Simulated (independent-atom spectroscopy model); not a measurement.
## Simulated characterisation of Yb₄Mg₃H₁₄

Density 5.733 g/cm³ (from a DFT-relaxed cell); formula mass 779 g/mol; mass fractions Yb 88.8 %, Mg 9.4 %, H 1.8 %.

**Photon attenuation.** Computed as the mass-weighted sum of elemental attenuation coefficients from the Elam tables.

```
hν (keV)  μ/ρ (cm²/g)  half-value layer (mm)  photo (%)  coherent (%)  incoherent (%)
    2.14         3031               0.000399       99.7           0.3             0.0
       5        433.8                0.00279       98.5           1.5             0.0
    12.6        166.2                0.00727       98.2           1.8             0.0
      15        106.5                 0.0113       97.7           2.2             0.1
   17.48        71.40                 0.0169       97.1           2.8             0.1
   59.54        2.881                  0.420       84.0          12.1             3.9
      80        6.162                  0.196       94.7           3.5             1.8
     103        3.215                  0.376       92.2           4.4             3.4
   140.5        1.461                  0.828       87.2           5.6             7.2
     200       0.6256                   1.93       77.5           6.9            15.7
```

**X-ray fluorescence.** Simulated primary fluorescence of a thick homogeneous sample (Sherman equation, xraylib cascade cross sections); no secondary enhancement or detector response. Only a fixed set of main lines is modelled (Kα, Kβ; from Sc Lℓ, Lη, Lα, Lβ1-4,6,15, Lγ1-3; from Gd Mα and Mβ, which are rough), and Siegbahn partners within 80 eV are merged at their weighted mean. Lines under 1 keV or 0.3 % are left out.

Conditions: 17.479 keV photons, incidence 30°, take-off 60° from the surface.

```tsv
energy (keV)	assignment	relative intensity	depth (μm)
1.522	Yb Mα1,2	2.9	0.91
1.570	Yb Mβ	0.36	0.41
6.545	Yb Lℓ	3.7	4.4
7.411	Yb Lα1,2	100.0	5.3
7.580	Yb Lη	1.7	5.5
8.313	Yb Lβ4	13.1	6.2
8.402	Yb Lβ1	71.5	6.3
8.456	Yb Lβ6	1.2	6.3
8.537	Yb Lβ3	17.9	6.4
8.757	Yb Lβ2,15	21.2	6.6
9.780	Yb Lγ1	9.4	4.6
10.121	Yb Lγ2,3	4.8	4.0
```

The depth is the 1/e sampling depth of each line in this geometry.

**X-ray optical constants.** Computed refractive index n = 1 − δ + iβ (Henke tables, independent atoms, no near-edge structure). The attenuation length counts photoabsorption alone, and no critical angle is given where β exceeds 0.3 δ.

```csv
hν (eV),δ,β,attenuation length (μm),critical angle (°)
111,1.649e-02,1.836e-02,0.0484,–
277,5.305e-03,3.906e-03,0.0912,–
367,3.537e-03,2.205e-03,0.122,–
929.7,7.411e-04,2.106e-04,0.504,2.21
1253.6,3.739e-04,8.391e-05,0.938,1.57
1486.7,2.042e-04,6.393e-05,1.04,–
6310,2.388e-05,2.183e-06,7.16,0.396
6930.3,1.964e-05,1.564e-06,9.10,0.359
14200,4.946e-06,4.951e-07,14.0,0.180
```

The total electron density is 1.46 per Å³.

**Photoelectron survey.** Simulated survey. Each area is atoms × Dirac-Hartree-Slater cross section × dipole angular factor (unpolarised light) × TPP-2M mean free path, with flat transmission and tabulated elemental binding energies, so there are no chemical shifts. The TPP-2M gap parameter is set to 0, which shortens the paths if the solid is an insulator. Listed are full shells bound by more than 14 eV, with kinetic energy above 150 eV and area above 1 % of the strongest (a doublet is listed only if both partners pass the cuts on binding and kinetic energy, and then whole if its stronger partner passes 1 %); Auger lines and the 2s levels of N, O and F are left out, and shallow levels are bands in real solids.

Conditions: photon energy 1486.7 eV, 90° between source and analyser.

```
binding energy (eV)  assignment  relative intensity
               24.1    Yb 5p3/2                 8.5
               30.3    Yb 5p1/2                 4.1
               49.3       Mg 2p                 3.0
               52.0       Yb 5s                 4.6
               88.6       Mg 2s                 6.4
              182.4    Yb 4d5/2               100.0
              191.2    Yb 4d3/2                68.7
              339.7    Yb 4p3/2                54.9
              388.7    Yb 4p1/2                23.0
              480.5       Yb 4s                19.6
             1303.0       Mg 1s                31.6
```
